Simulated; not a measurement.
H2Si9:
```
H2Si9
1.0
    3.87242     0.00000     0.00000
    0.00000     5.47084     0.00000
    0.00000     0.00000    62.00000
Si H
18 4
Direct
  0.75000   0.87740   0.37562
  0.25000   0.12260   0.37562
  0.25000   0.37524   0.40651
  0.75000   0.62476   0.40651
  0.75000   0.87509   0.43765
  0.25000   0.12491   0.43765
  0.25000   0.37507   0.46882
  0.75000   0.62493   0.46882
  0.75000   0.87509   0.50000
  0.25000   0.12491   0.50000
  0.25000   0.37507   0.53118
  0.75000   0.62493   0.53118
  0.75000   0.87509   0.56235
  0.25000   0.12491   0.56235
  0.25000   0.37524   0.59349
  0.75000   0.62476   0.59349
  0.75000   0.87740   0.62438
  0.25000   0.12260   0.62438
  0.75000   0.71832   0.35583
  0.25000   0.28168   0.35583
  0.75000   0.71832   0.64417
  0.25000   0.28168   0.64417
```
The layer is periodic in x and y and isolated along z.

In-plane strain on the PBE-relaxed layer, atoms relaxed; DFT-PBE with PAW potentials. Band edges on the k-mesh, from the upper vacuum level. Strained cells keep their symmetry and size, so buckling under compression is not allowed; words on stability below refer to the unstrained layer.

```json
[
 {"strain x / y (%)": "-4 / -4", "ΔE (meV/atom)": "31.3", "tension xx (N/m)": "-16.56", "tension yy (N/m)": "-10.98", "thickness (Å)": "18.19", "VBM (eV)": "-4.18", "CBM (eV)": "-3.90"},
 {"strain x / y (%)": "-2 / -2", "ΔE (meV/atom)": "7.7", "tension xx (N/m)": "-7.82", "tension yy (N/m)": "-5.33", "thickness (Å)": "18.02", "VBM (eV)": "-4.44", "CBM (eV)": "-3.74"},
 {"strain x / y (%)": "-1 / 0", "ΔE (meV/atom)": "0.9", "tension xx (N/m)": "-3.08", "tension yy (N/m)": "-0.67", "thickness (Å)": "17.90", "VBM (eV)": "-4.57", "CBM (eV)": "-3.78"},
 {"strain x / y (%)": "0 / -1", "ΔE (meV/atom)": "?", "tension xx (N/m)": "?", "tension yy (N/m)": "?", "thickness (Å)": "?", "VBM (eV)": "?", "CBM (eV)": "?"},
 {"strain x / y (%)": "0 / 0", "ΔE (meV/atom)": "0.0", "tension xx (N/m)": "0.01", "tension yy (N/m)": "0.00", "thickness (Å)": "17.88", "VBM (eV)": "-4.66", "CBM (eV)": "-3.79"},
 {"strain x / y (%)": "0 / 1", "ΔE (meV/atom)": "0.6", "tension xx (N/m)": "0.64", "tension yy (N/m)": "1.91", "thickness (Å)": "17.84", "VBM (eV)": "-4.67", "CBM (eV)": "-3.82"},
 {"strain x / y (%)": "1 / 0", "ΔE (meV/atom)": "?", "tension xx (N/m)": "?", "tension yy (N/m)": "?", "thickness (Å)": "?", "VBM (eV)": "?", "CBM (eV)": "?"},
 {"strain x / y (%)": "2 / 2", "ΔE (meV/atom)": "7.3", "tension xx (N/m)": "6.86", "tension yy (N/m)": "4.90", "thickness (Å)": "17.76", "VBM (eV)": "-4.83", "CBM (eV)": "-3.97"},
 {"strain x / y (%)": "4 / 4", "ΔE (meV/atom)": "28.4", "tension xx (N/m)": "12.71", "tension yy (N/m)": "9.29", "thickness (Å)": "17.66", "VBM (eV)": "-4.97", "CBM (eV)": "-4.10"}
]
```

Q: Some entries are withheld; supply them.

A: 
- 1 / 0, ΔE (meV/atom): 0.9
- 1 / 0, tension xx (N/m): 2.96
- 1 / 0, tension yy (N/m): 0.64
- 1 / 0, thickness (Å): 17.85
- 1 / 0, VBM (eV): -4.74
- 1 / 0, CBM (eV): -3.91
- 0 / -1, ΔE (meV/atom): 0.6
- 0 / -1, tension xx (N/m): -0.67
- 0 / -1, tension yy (N/m): -1.91
- 0 / -1, thickness (Å): 17.92
- 0 / -1, VBM (eV): -4.65
- 0 / -1, CBM (eV): -3.82

Space group Pmma (H-ended (110) sheet of 9 planes). The layer was typed in or built on a layer type; whether it exists free-standing was not checked. Symmetry was held in the PBE relaxation; its stability against distortions is not shown here.

Potentials: the later of the program's two PAW sets.

Edges and masses are those of Kohn–Sham bands, whose gap is no quasiparticle gap.
